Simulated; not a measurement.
YRu$_{2}$Si$_{2}$ (space group I4/mmm)

```xyz
5
Lattice="-2.0890 2.0890 4.7970 2.0890 -2.0890 4.7970 2.0890 2.0890 -4.7970" Properties=species:S:1:pos:R:3 pbc="T T T"
Y      0.0000     0.0000     0.0000
Si     0.0000     0.0000     3.5336
Si     0.0000     0.0000     6.0603
Ru     2.0890     0.0000     2.3985
Ru     0.0000     2.0890     2.3985
```

Equation-of-state scan: isotropic scaling of the cell above, V₀ being its volume. The atoms relax within the cell's symmetry.

All values below come from PBE (plane waves to 420 eV, PAW, scalar-relativistic). k mesh 16×16×16 (Γ-centred), Fermi-Dirac smearing 0.05 eV. E stands for the smeared free energy. Stress and pressure are positive under compression. With the shape held, the modulus is that of even scaling; a crystal free to change shape is softer. YRu2Si2 is run without spin polarisation. YRu2Si2 was relaxed with its symmetry unable to fall. The zero of ΔE is the relaxed starting cell.

```json
[
 {"V (Å³/cell)": "78.71", "ΔE (eV/atom)": "0.032", "P (GPa)": "10.8"},
 {"V (Å³/cell)": "79.72", "ΔE (eV/atom)": "0.020", "P (GPa)": "8.4"},
 {"V (Å³/cell)": "80.72", "ΔE (eV/atom)": "0.011", "P (GPa)": "6.0"},
 {"V (Å³/cell)": "81.73", "ΔE (eV/atom)": "0.005", "P (GPa)": "3.9"},
 {"V (Å³/cell)": "82.73", "ΔE (eV/atom)": "0.001", "P (GPa)": "1.9"},
 {"V (Å³/cell)": "83.74", "ΔE (eV/atom)": "0.000", "P (GPa)": "0.0"},
 {"V (Å³/cell)": "84.74", "ΔE (eV/atom)": "0.001", "P (GPa)": "-1.8"},
 {"V (Å³/cell)": "85.75", "ΔE (eV/atom)": "0.004", "P (GPa)": "-3.4"},
 {"V (Å³/cell)": "86.75", "ΔE (eV/atom)": "0.010", "P (GPa)": "-4.9"},
 {"V (Å³/cell)": "87.76", "ΔE (eV/atom)": "0.017", "P (GPa)": "-6.3"},
 {"V (Å³/cell)": "88.76", "ΔE (eV/atom)": "0.025", "P (GPa)": "-7.6"}
]
```

Derived quantities:

```
Item                                                                           Value
---------------------------------------------------------------------  -------------
Pressure at the smallest volume                                             10.8 GPa
Energy cost of the largest compression                                   32 meV/atom
Energy cost of the largest expansion                                     25 meV/atom
Bulk modulus at fixed cell shape B₀ (third-order Birch-Murnaghan fit)        151 GPa
Pressure derivative B₀′ (fit)                                                    4.8
Equilibrium volume of the fit                                          16.75 Å³/atom
Pressure for 5 % compression (fit)                                           8.8 GPa
```

(A scan under strain: stresses follow from slopes of the energy per volume, elastic moduli from its curvatures.)
